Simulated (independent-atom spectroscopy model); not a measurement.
# X-ray reflectivity of MoS₂ / SrTiO₃ / Si

Calculated: specular X-ray reflectivity by Parratt recursion with Névot-Croce roughness and Henke factors; no beam divergence or background; θ is the grazing angle of incidence, not 2θ. Photon energy 8047.8 eV; layers from the top.

| layer | density (g/cm³) | thickness (nm) | roughness of its top (nm) |
| --- | --- | --- | --- |
| MoS₂ | 5.02 | 3.89 | 0.88 |
| SrTiO₃ | 4.51 | 32.5 | 0.6 |
| Si | 2.33 | substrate | 0.21 |

(θ (°), log₁₀ R): (0.080, -0.01), (0.110, -0.02), (0.140, -0.02), (0.170, -0.03), (0.200, -0.04), (0.230, -0.05), (0.260, -0.08), (0.290, -0.17), (0.320, -0.91), (0.350, -0.79), (0.380, -1.55), (0.410, -1.24), (0.440, -1.46), (0.470, -2.07), (0.500, -1.71), (0.530, -1.80), (0.560, -2.42), (0.590, -2.27), (0.620, -2.10), (0.650, -2.45), (0.680, -3.01), (0.710, -2.56), (0.740, -2.55), (0.770, -3.09), (0.800, -3.39), (0.830, -2.90), (0.860, -3.00), (0.890, -3.77), (0.920, -3.74), (0.950, -3.27), (0.980, -3.46), (1.010, -4.61), (1.040, -4.02), (1.070, -3.62), (1.100, -3.91), (1.130, -5.86), (1.160, -4.20), (1.190, -3.93), (1.220, -4.33), (1.250, -5.60)

The reflectivity stays below one half from 0.32° on. Away from its ends the grid shows 9 minima deeper than 0.02 in log₁₀ R, and log₁₀ R is -5.6 at 1.25°.
